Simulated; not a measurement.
NbP (NbAs type, space group I4_1md)

```
NbP
1.0
   -1.66024     1.66024     5.64375
    1.66024    -1.66024     5.64375
    1.66024     1.66024    -5.64375
Nb P
2 2
Direct
  0.99913   0.99913   0.00000
  0.74913   0.24913   0.50000
  0.41687   0.41687   0.00000
  0.16687   0.66687   0.50000
```

This relaxed cell (volume V₀) is scaled evenly in all directions, its shape held. The atoms relax within the cell's symmetry.

All values below come from PBEsol (plane waves to 420 eV, PAW, scalar-relativistic). k mesh 20×20×20 (Γ-centred), Fermi-Dirac smearing 0.05 eV. Compression counts positive. At this level the bands of NbP touch or barely overlap. NbP is run without spin polarisation. NbP was placed on the NbAs prototype, the structure in which it is known to crystallise. NbP was relaxed with its symmetry unable to fall.

At one point of the scan the stress tensor (GPa) is:

```
   12.4      0.0      0.0
    0.0     12.4      0.0
    0.0      0.0     10.4
```

Problem. Which point is it?
A) V/V₀ = 0.990
B) V/V₀ = 0.940
C) V/V₀ = 0.960
D) V/V₀ = 0.950

Solution. D, V/V₀ = 0.950

(Under strain, the slope of the energy per volume gives the stress and its curvature an elastic modulus.)
